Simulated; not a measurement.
A starting guess for Be:

```
CELL_PARAMETERS angstrom
      2.29000     0.00000     0.00000
     -1.14500     1.98320     0.00000
      0.00000     0.00000     3.58843
ATOMIC_POSITIONS crystal
  Be 0.33333 0.66667 0.75000
  Be 0.66667 0.33333 0.25000
```

Question: What pressure does r²SCAN+D4 in a plane-wave PAW code find here?

Answer: -4.3 GPa.

Question: Cell and atoms are relaxed under the start's symmetry. What changes?

Answer: The volume shrinks by 3.6 % and the energy changes by -4 meV/atom; space group P6_3/mmc. Structure at the end of this first relaxation, on a 16×16×9 k-mesh:
```
CELL_PARAMETERS angstrom
      2.25967     0.00000     0.00000
     -1.12983     1.95693     0.00000
      0.00000     0.00000     3.55308
ATOMIC_POSITIONS crystal
  Be 0.33333 0.66667 0.75000
  Be 0.66667 0.33333 0.25000
```

Symmetry was held in the r²SCAN+D4 relaxation. The pairwise dispersion correction was not fitted to metals.

Potentials: the later of the program's two PAW sets.
